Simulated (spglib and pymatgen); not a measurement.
CuRhO2: a form to analyse

The cell below is in an arbitrary setting: basis, origin, orientation and order of atoms are not standard.

```xyz
8
Lattice="-1.5430 -0.8908 11.3769 -3.0859 -1.7816 5.6884 1.5430 -2.6725 0.0000" Properties=species:S:1:pos:R:3 pbc="T T T"
Cu    -0.0485    -2.8471     3.1474
Cu    -1.5914    -1.9562     8.8358
O     -1.5915    -1.9563    10.6646
O     -0.0485    -2.8471     4.9762
O     -1.5914    -1.9562     7.0071
O     -1.5914    -3.7379    12.6955
Rh    -1.5915    -3.7379     5.9916
Rh    -3.1344    -2.8471    11.6800
```

Q: Determine the space group and list the independent atoms.

A: Trigonal, point group -3m, Pearson symbol hR4; the primitive cell holds 4 atoms. Sites, in one of the equivalent choices of origin:

Space group R-3m, hexagonal axes (No. 166); a = b = 3.086 Å, c = 17.065 Å, α = β = 90.00°, γ = 120.00°

```tsv
atom	site	symmetry	x	y	z
Cu	3a	-3m	0.0000	0.0000	0.0000
Rh	3b	-3m	0.0000	0.0000	0.5000
O	6c	3m	0.0000	0.0000	0.1072
```

Coordinates from mp-14116 of the Materials Project (computed, not measured). Worked out with spglib and pymatgen to 0.01 Å.
